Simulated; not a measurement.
Monolayer Sc2F2N (M2XT2 MXene (fcc sites)-type, P-3m1 in the vacuum cell, 5 atoms) under equal strain ε along x and y, atoms relaxed, r²SCAN+D4 (plane waves, PAW). Strained cells keep size and symmetry, so buckling is not allowed; words on stability below refer to the unstrained layer.

| ε (%) | tension xx (N/m) |
|---|---|
| -4 | -10.45 |
| -2 | -4.84 |
| 0 | 0.01 |
| 2 | ? |
| 4 | 7.74 |

Task: Fit the shown tensions and predict the withheld one.

Result: A parabola gives σ = 0.03 + 227.2ε + (-862)ε² N/m, whose slope estimates C11 + C12. At ε = 0.02 that is 4.23 N/m. The run itself gave 4.18 N/m.

The layer was typed in or built on a layer type; whether it exists free-standing was not checked. The cell was relaxed with r²SCAN+D4 under the symmetry of its start; whether a distortion lowers the energy is not shown. The workflow began spin-polarised and lost its moments.

Potentials: the later of the program's two PAW sets.
